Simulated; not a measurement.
Data:

Relaxed TiPbO3 (cubic perovskite):

```
TiPbO3
1.0
    3.96654     0.00000     0.00000
    0.00000     3.96654     0.00000
    0.00000     0.00000     3.96654
Pb Ti O
1 1 3
Cartesian
  0.00000   0.00000   0.00000
  1.98327   1.98327   1.98327
  0.00000   1.98327   1.98327
  1.98327   1.98327   0.00000
  1.98327   0.00000   1.98327
```

In each cell atom 5 (O, nearest neighbour Ti at 1.983 Å; its periodic images, 4.0 Å or more away, move with it) moves by s·(0.707, 0.707, 0.000) (along Cartesian [110]), the rest being held.

Level of theory: PBE (plane waves to 420 eV, PAW, scalar-relativistic). k mesh 7×7×7 (Γ-centred), Fermi-Dirac smearing 0.05 eV. E stands for the smeared free energy. Spin-orbit coupling is left out, though Pb is heavy. The PAW data are the program's earlier set. This is a high-temperature form of TiPbO3. TiPbO3 is run without spin polarisation. TiPbO3 was relaxed with its symmetry unable to fall. The zero of ΔE is the undisplaced structure.

The scan covers s from -0.200 to 0.200 Å in 11 points.

Question: Is this a single well or a double well?

Answer: A single well with its minimum at or next to zero displacement.

Question: Is the energy the same for equal positive and negative displacements?

Answer: Even: the same for both signs. With its periodic images moving along, the atom's site symmetry in this cell is 4/mmm.

Question: What is the force constant k = d²E/ds² of this move at s = 0?

Answer: 5.32 eV/Å².

(A displaced cell: forces are minus the slopes of the energy, force constants its curvatures, and phonons follow from these.)
